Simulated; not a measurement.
## BaEuSe2O6: frames of a relaxation, 2 Eu, 2 Ba on the 4 sites of Eu, cell and atoms relaxed

Computed with a plane-wave PAW code (scalar-relativistic, PAW set soft_2): PBE+U (Eu 6 eV), collinear spin, 420 eV cutoff, k-mesh 2×2×2.

Positions in Å and forces in eV/Å; free energies count from the last frame, each frame in a plane-wave basis chosen at its own cell.

```
20
Lattice="2.587 0.000 6.504 -4.616 5.673 0.068 -4.616 -5.673 0.068" Properties=species:S:1:pos:R:3:forces:R:3 pbc="T T T" step=1 dE=0.447eV
Eu    0.176   -1.412    4.538    0.124   -0.049   -0.028
Eu   -4.417   -1.390    4.642   -0.061   -0.053   -0.146
Ba   -2.221    1.372    2.016    0.244    0.157   -0.089
Ba   -6.802    1.420    2.068   -0.137    0.004   -0.212
O    -4.907    1.432    5.941   -1.439   -0.019   -0.591
O    -0.274    1.421    5.895   -1.450   -0.025   -0.623
O    -4.528    2.910    2.210    0.450    0.780   -0.355
O    -4.482   -2.755    2.213   -0.151    0.845   -0.420
O     0.142   -0.038    2.167   -0.091   -1.607   -1.010
O    -4.503   -0.066    2.217   -0.085   -0.927   -0.455
O    -2.173    0.085    4.440    0.062   -0.036    0.630
O    -6.784    0.070    4.501   -0.010    0.113    0.545
O    -2.181    2.767    4.408    0.151   -0.514    1.064
O    -2.167   -2.914    4.396   -0.020    0.055    0.515
O    -6.355   -1.440    0.717    0.768    0.067    0.086
O    -1.732   -1.463    0.718    0.962    0.248   -0.305
Se   -4.618    4.241    1.080   -1.271    0.626    1.766
Se   -4.645   -1.420    1.093   -0.590   -0.075    0.983
Se   -2.013    1.417    5.554    1.083    0.554   -1.086
Se   -2.037   -4.239    5.514    1.460   -0.144   -0.270
```

```
20
Lattice="2.586 -0.002 6.496 -4.625 5.671 0.071 -4.628 -5.673 0.076" Properties=species:S:1:pos:R:3:forces:R:3 pbc="T T T" step=6 dE=0.000eV
Eu    0.201   -1.414    4.565    0.000    0.001   -0.001
Eu   -4.427   -1.417    4.638    0.003    0.001   -0.002
Ba   -2.208    1.417    1.974    0.004   -0.003   -0.005
Ba   -6.834    1.416    2.047    0.005    0.000   -0.001
O    -4.932    1.409    5.828    0.000    0.000   -0.003
O    -0.307    1.407    5.753   -0.003    0.002    0.000
O    -4.513    2.942    2.247   -0.001   -0.001    0.002
O    -4.515   -2.731    2.249   -0.004    0.000    0.006
O     0.113   -0.106    2.171   -0.003    0.001    0.006
O    -4.514   -0.108    2.244   -0.004   -0.001    0.006
O    -2.206    0.056    4.460    0.001    0.003    0.000
O    -6.830    0.055    4.535    0.004    0.003   -0.002
O    -2.200    2.775    4.462    0.003    0.001    0.001
O    -2.201   -2.896    4.465    0.002    0.002   -0.003
O    -6.335   -1.422    0.745    0.002   -0.001    0.005
O    -1.708   -1.419    0.673    0.007   -0.001    0.003
Se   -4.655    4.251    1.132   -0.010    0.002   -0.009
Se   -4.658   -1.421    1.134    0.002    0.004   -0.015
Se   -2.005    1.415    5.513    0.001   -0.006    0.004
Se   -2.005   -4.256    5.516   -0.009   -0.007    0.009
```

Caveats: open f or d shells may hold a state above the lowest.

The PBE+U cell relaxation behind this (20 atoms in its input) took 43 s on 8 threads of Intel Xeon 6975P-C (Granite Rapids), with a peak memory of 2.1 GiB. The command was `dft run input.yaml --threads 8 --pin off --max-ram 14336MiB --backend cpu --events-out ev --progress --plain --runs-dir out`. The host was shared with other jobs. The program was a development build.
